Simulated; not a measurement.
TaN:
```yaml
crystal:
  lattice:
    - [2.92735, 0.00000, 0.00000]
    - [-1.46367, 2.53516, 0.00000]
    - [0.00000, 0.00000, 2.87542]
  atoms:
    - { symbol: Ta, position: [0.00000, 0.00000, 0.00000] }
    - { symbol: N, position: [0.66667, 0.33333, 0.50000] }
```

Relaxed with HSE06. Special points in fractions of this cell's reciprocal vectors: Γ (0.000, 0.000, 0.000); M (0.500, 0.000, 0.000); K (0.333, 0.333, 0.000); A (0.000, 0.000, 0.500); L (0.500, 0.000, 0.500); H (0.333, 0.333, 0.500).

### Question
List the band energies nearest the Fermi level at these points for plane-wave PAW HSE06.

### Answer
In eV from the Fermi level; about four levels below and three above (degenerate sets whole), none deeper than 8.9 eV; … stands for higher levels left out; points with the same levels are listed once.

```tsv
k	below	above
Γ	-5.70 -5.70 -5.21 -3.94	2.55 4.01 4.01
M	-6.39 -4.36 -4.21	3.50 4.50 5.85
K	-7.06 -6.37 -0.30	1.33 1.60 2.80
A	-4.76 -4.76 -0.19 -0.19	2.39 …
L	-8.78 -7.52 -6.94 -1.07	4.72 5.91 6.59
H	-7.94 -5.06 -1.06	5.17 5.42 7.45
```

Space group P-6m2. The cell is a constructed one: a structure type filled with these elements; the Crystallography Open Database files this formula in space group No. 187, but the cells were not matched. It is the WC-type structure, not the CoSn-type ε phase usual for bulk TaN at ambient conditions. The HSE06 relaxation kept the symmetry of its start; whether a distortion lowers the energy is not shown. The run is not spin-polarised. The hybrid run found no gap, on a 9×9×8 k-mesh. Scalar-relativistic: spin–orbit coupling is off unless named, which matters more the heavier the elements.

Potentials: the later of the program's two PAW sets.
